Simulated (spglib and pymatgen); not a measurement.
## AlH₃ in R-3c

Space group R-3c, hexagonal axes (No. 167); a = b = 4.4074 Å, c = 11.7106 Å, α = β = 90.00°, γ = 120.00°

```json
[
 {"atom": "Al", "site": "6b", "symmetry": "-3.", "x": "0.0000", "y": "0.0000", "z": "0.0000"},
 {"atom": "H", "site": "18e", "symmetry": ".2", "x": "0.3674", "y": "0.3674", "z": "0.7500"}
]
```

Question: Expand the sites to the full conventional cell.

Answer: 24 atoms, in fractional coordinates:

```json
[
 {"atom": "Al", "x": "0.0000", "y": "0.0000", "z": "0.0000"},
 {"atom": "Al", "x": "0.0000", "y": "0.0000", "z": "0.5000"},
 {"atom": "Al", "x": "0.3333", "y": "0.6667", "z": "0.1667"},
 {"atom": "Al", "x": "0.3333", "y": "0.6667", "z": "0.6667"},
 {"atom": "Al", "x": "0.6667", "y": "0.3333", "z": "0.3333"},
 {"atom": "Al", "x": "0.6667", "y": "0.3333", "z": "0.8333"},
 {"atom": "H", "x": "0.0000", "y": "0.3674", "z": "0.2500"},
 {"atom": "H", "x": "0.0000", "y": "0.6326", "z": "0.7500"},
 {"atom": "H", "x": "0.0341", "y": "0.3333", "z": "0.5833"},
 {"atom": "H", "x": "0.0341", "y": "0.7007", "z": "0.0833"},
 {"atom": "H", "x": "0.2993", "y": "0.3333", "z": "0.0833"},
 {"atom": "H", "x": "0.2993", "y": "0.9659", "z": "0.5833"},
 {"atom": "H", "x": "0.3333", "y": "0.0341", "z": "0.9167"},
 {"atom": "H", "x": "0.3333", "y": "0.2993", "z": "0.4167"},
 {"atom": "H", "x": "0.3674", "y": "0.0000", "z": "0.2500"},
 {"atom": "H", "x": "0.3674", "y": "0.3674", "z": "0.7500"},
 {"atom": "H", "x": "0.6326", "y": "0.0000", "z": "0.7500"},
 {"atom": "H", "x": "0.6326", "y": "0.6326", "z": "0.2500"},
 {"atom": "H", "x": "0.6667", "y": "0.7007", "z": "0.5833"},
 {"atom": "H", "x": "0.6667", "y": "0.9659", "z": "0.0833"},
 {"atom": "H", "x": "0.7007", "y": "0.0341", "z": "0.4167"},
 {"atom": "H", "x": "0.7007", "y": "0.6667", "z": "0.9167"},
 {"atom": "H", "x": "0.9659", "y": "0.2993", "z": "0.9167"},
 {"atom": "H", "x": "0.9659", "y": "0.6667", "z": "0.4167"}
]
```

The structure is the DFT-relaxed one (GGA, GGA+U or r2SCAN) of Materials Project entry mp-23933. By spglib and pymatgen, symprec 0.01 Å.
